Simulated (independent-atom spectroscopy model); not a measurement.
# X-ray reflectivity of C / LiNbO₃ / Fe / Co / Si

Simulated: specular X-ray reflectivity by Parratt recursion with Névot-Croce roughness and Henke factors; no beam divergence or background; θ is the grazing angle of incidence, not 2θ. Photon energy 10000 eV; layers from the top.

| layer | density (g/cm³) | thickness (nm) | roughness of its top (nm) |
| --- | --- | --- | --- |
| C | 2.05 | 26.2 | 0.87 |
| LiNbO₃ | 4.15 | 4.63 | 0.97 |
| Fe | 6.94 | 2.7 | 0.66 |
| Co | 8.57 | 7.22 | 0.81 |
| Si | 2.33 | substrate | 0.34 |

```tsv
θ (°)	log₁₀ R
0.07	0.00
0.09	0.00
0.11	0.00
0.13	0.00
0.15	0.00
0.17	-0.01
0.19	-0.05
0.21	-0.07
0.23	-0.06
0.25	-0.12
0.27	-0.23
0.29	-0.25
0.31	-0.32
0.33	-0.54
0.35	-0.82
0.37	-0.91
0.39	-1.09
0.41	-1.55
0.43	-1.85
0.45	-1.76
0.47	-1.99
0.49	-2.73
0.51	-2.70
0.53	-2.47
0.55	-2.80
0.57	-2.90
0.59	-2.40
0.61	-2.28
0.63	-2.43
0.65	-2.62
0.67	-2.54
0.69	-2.50
0.71	-2.71
0.73	-3.18
0.75	-3.42
0.77	-3.28
0.79	-3.45
0.81	-3.72
0.83	-3.31
0.85	-3.06
0.87	-3.07
0.89	-3.20
0.91	-3.20
0.93	-3.12
0.95	-3.16
0.97	-3.36
0.99	-3.61
1.01	-3.66
1.03	-3.69
1.05	-3.92
1.07	-4.26
1.09	-4.16
1.11	-4.02
1.13	-4.08
1.15	-4.17
1.17	-4.03
1.19	-3.90
1.21	-3.91
1.23	-3.98
1.25	-3.97
```

The reflectivity stays below one half from 0.31° on. Away from its ends the grid shows 9 minima deeper than 0.02 in log₁₀ R, and log₁₀ R is -4.0 at 1.25°.
